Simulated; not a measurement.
The relaxed structure here is a generated cell of NiO: the first start was made by placing the elements on the sites of a structure type, and the end was not matched to a known phase here, so it may be hypothetical. Known forms of NiO include space group No. 225.

The end point of a relaxation of NiO. Space group Pm-3m (No. 221), CsCl type. Method: PBE (plane waves to 420 eV, PAW, scalar-relativistic).

```cif
data_NiO
_chemical_formula_sum 'Ni1 O1'
_space_group_name_H-M_alt 'Pm-3m'
_space_group_IT_number 221
_space_group_name_Hall '-P 4 2 3'
_cell_length_a 2.61324
_cell_length_b 2.61324
_cell_length_c 2.61324
_cell_angle_alpha 90.000
_cell_angle_beta 90.000
_cell_angle_gamma 90.000
loop_
_atom_site_label
_atom_site_type_symbol
_atom_site_symmetry_multiplicity
_atom_site_Wyckoff_symbol
_atom_site_fract_x
_atom_site_fract_y
_atom_site_fract_z
_atom_site_occupancy
Ni1 Ni 1 a 0.00000 0.00000 0.00000 1
O1 O 1 b 0.50000 0.50000 0.50000 1
```

* **Volume per atom**: 8.92 Å³
* **Band gap**: no gap: a half-metal at this level (one spin channel is gapped at the Fermi level)
* **Density of states at the Fermi level**: about 1.1 states/eV/atom (0.05 eV Fermi–Dirac broadening, 18×18×18 k-mesh)
* **Magnetic moment**: net 0.98 μB/atom, ferromagnetic
* **Shortest distances**: Ni–O 2.26 Å; Ni–Ni 2.61 Å; O–O 2.61 Å
* **k-mesh**: 18×18×18

Spin state reached: ferromagnetic (net 0.98 μB/atom), from parallel starting moments; other spin orders were not run from this start. Real NiO is an antiferromagnetic insulator. No Hubbard U is applied. A magnetic insulating state can be missed without it.

The run could not lose the symmetry of its start, so the end can be a saddle point.

All atoms sit on sites fixed by symmetry, so only the cell could relax.
